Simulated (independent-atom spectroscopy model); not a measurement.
## X-ray reflectivity of Rh / SrTiO₃ / Nb₂O₅ / Sc / GaAs

Model calculation of the specular X-ray reflectivity by Parratt recursion with Névot-Croce roughness and Henke factors; no beam divergence or background; θ is the grazing angle of incidence, not 2θ. Photon energy 8047.8 eV; layers from the top.

```tsv
layer	density (g/cm³)	thickness (nm)	roughness of its top (nm)
Rh	11.74	20.3	0.53
SrTiO₃	5.02	2.3	0.59
Nb₂O₅	4.04	2.18	0.11
Sc	2.74	12	0.37
GaAs	5.32	substrate	0.77
```

(θ (°), log₁₀ R): (0.080, -0.01), (0.110, -0.02), (0.140, -0.02), (0.170, -0.03), (0.200, -0.03), (0.230, -0.04), (0.260, -0.05), (0.290, -0.06), (0.320, -0.07), (0.350, -0.08), (0.380, -0.10), (0.410, -0.13), (0.440, -0.19), (0.470, -0.35), (0.500, -0.83), (0.530, -0.95), (0.560, -0.96), (0.590, -1.20), (0.620, -1.56), (0.650, -1.88), (0.680, -1.62), (0.710, -1.51), (0.740, -1.70), (0.770, -2.15), (0.800, -2.42), (0.830, -2.33), (0.860, -2.19), (0.890, -2.09), (0.920, -2.15), (0.950, -2.51), (0.980, -3.19), (1.010, -2.86), (1.040, -2.57), (1.070, -2.56), (1.100, -2.66), (1.130, -2.84), (1.160, -3.20), (1.190, -3.59), (1.220, -3.21), (1.250, -2.97)

The reflectivity stays below one half from 0.47° on. Away from its ends the grid shows 4 minima deeper than 0.02 in log₁₀ R, and log₁₀ R is -3.0 at 1.25°. Above the critical angle this step would barely resolve the fastest fringes.
